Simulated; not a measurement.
## CdI2-type CmCl2

Level of theory: DFT, PBE, scalar-relativistic, collinear spin; plane waves to 420 eV with PAW datasets, Γ-centred 10×10×6 mesh, 0.05 eV Gaussian smearing; PAW files: the program's generated set soft_2.

```xyz
3
Lattice="3.9617 0.0000 0.0000 -1.9809 3.4310 0.0000 0.0000 0.0000 7.1358" Properties=species:S:1:pos:R:3 pbc="T T T"
Cm    0.0000    0.0000    0.0000
Cl    0.0000    2.2873    1.6399
Cl    1.9809    1.1437    5.4960
```

The start was a prototype's sites filled with these elements, not a measured cell.

The geometry is fixed. Moments are started on Cm in several ways. q is the propagation vector of an order in a doubled cell, in units of this cell's reciprocal vectors; doubled cells take an equivalent mesh or are counted from a ferromagnetic run in the same cell, unless said otherwise. Energies count from the first row, the state in which the cell was relaxed.

The starts:
- ferromagnetic
- no spin polarisation
- antiparallel, q = (0, 0, 1/2)
- antiparallel, q = (0, 1/2, 0)
- antiparallel, q = (0, 1/2, 1/2)

Q: Which start ends lowest?

A: Lowest: antiparallel, q = (0, 1/2, 1/2), though «antiparallel, q = (0, 1/2, 0)» lies within 1.3 meV/atom, too near to part.

```json
{"start": "ferromagnetic", "largest typed moment (μB)": "6.94", "ΔE (meV/atom)": "0.0", "gap on the mesh (eV)": "metal", "P (GPa)": "0.0", "final spin moments (μB)": "Cm 6.31"}
{"start": "no spin polarisation", "largest typed moment (μB)": "0.00", "ΔE (meV/atom)": "1521.2", "gap on the mesh (eV)": "metal", "P (GPa)": "-2.3", "final spin moments (μB)": "none"}
{"start": "antiparallel, q = (0, 0, 1/2)", "largest typed moment (μB)": "7.00", "ΔE (meV/atom)": "0.0", "gap on the mesh (eV)": "metal", "P (GPa)": "0.0", "final spin moments (μB)": "Cm 6.31, -6.31"}
{"start": "antiparallel, q = (0, 1/2, 0)", "largest typed moment (μB)": "7.00", "ΔE (meV/atom)": "-9.7", "gap on the mesh (eV)": "metal", "P (GPa)": "-0.4", "final spin moments (μB)": "Cm 6.40, -6.40"}
{"start": "antiparallel, q = (0, 1/2, 1/2)", "largest typed moment (μB)": "7.00", "ΔE (meV/atom)": "-11.0", "gap on the mesh (eV)": "metal", "P (GPa)": "-0.4", "final spin moments (μB)": "Cm 6.40, -6.40"}
```

The atoms aren't at rest in: no spin polarisation (forces up to 0.68 eV/Å), so relaxing would lower that row.

The row without spin polarisation prices the pairing of the open shell's electrons, not a magnetic ordering energy.

Only orders that fit these small cells were tried, so the real crystal's order may be another.

Without a U or exact exchange the f states pile up at the Fermi level, so the metal found here may be the functional's error. Spin–orbit coupling, which matters for such heavy elements, is left out. Site moments are of spin, integrated over atomic spheres. The structure is built of weakly bound layers, and this functional has no dispersion term, so their spacing and all that hangs on it (volume, the soft elastic constants, low modes, dielectric constants) are poorly given.

A lower state of the open shells can't be excluded.

Wall times, where recorded: PBE single point (5 runs, 3 to 6 atoms), 5 s to 2.8 min each; PBE fixed-volume relaxation (3 atoms), 33 s. They ran on 2 threads (processor not recorded). This isn't a like-for-like benchmark. The program was a development build.
